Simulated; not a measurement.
ZrGeS:
```
ZrGeS
1.0
    3.65071     0.00000     0.00000
    0.00000     3.65071     0.00000
    0.00000     0.00000     8.07879
Zr Ge S
2 2 2
Direct
  0.00000   0.50000   0.72391
  0.50000   0.00000   0.27609
  0.50000   0.50000   0.00000
  0.00000   0.00000   0.00000
  0.00000   0.50000   0.37895
  0.50000   0.00000   0.62105
```

Relaxed with PBE. Special points in fractions of this cell's reciprocal vectors: Γ (0.000, 0.000, 0.000); X (0.000, 0.500, 0.000); M (0.500, 0.500, 0.000); Z (0.000, 0.000, 0.500); R (0.000, 0.500, 0.500); A (0.500, 0.500, 0.500).

Question: List the band energies nearest the Fermi level at these points for PBE (plane waves, PAW).

Answer: In eV from the Fermi level; about four levels below and three above (degenerate sets whole), none deeper than 8.9 eV; points with the same levels are listed once.

```csv
k,below,above
Γ,-2.29 -2.29 -2.23 -1.19 -0.43,0.56 0.91 1.12
X,-1.76 -1.76 -0.52 -0.52,0.64 0.64 1.78 1.78
M,-3.78 -3.78 -2.30 -2.30,2.42 2.42 2.69 2.69
Z,-2.74 -2.74 -2.52 -2.28 -2.28,0.03 0.93 1.09
R,-1.98 -1.98 -0.25 -0.25,0.80 0.80 1.75 1.75
A,-3.66 -3.66 -2.36 -2.36,1.48 1.48 2.45 2.45
```

Space group P4/nmm. The workflow started from a Materials Project entry (that database holds measured and hypothetical structures alike); the Crystallography Open Database files this formula in space group No. 129, but the cells were not matched. Its standing as an ambient phase is unchecked. The cell was relaxed with PBE under the symmetry of its start; its stability against distortions is not shown here. The run is not spin-polarised. Scalar-relativistic: spin–orbit coupling is off unless named, which matters more the heavier the elements.

Potentials: the later of the program's two PAW sets.
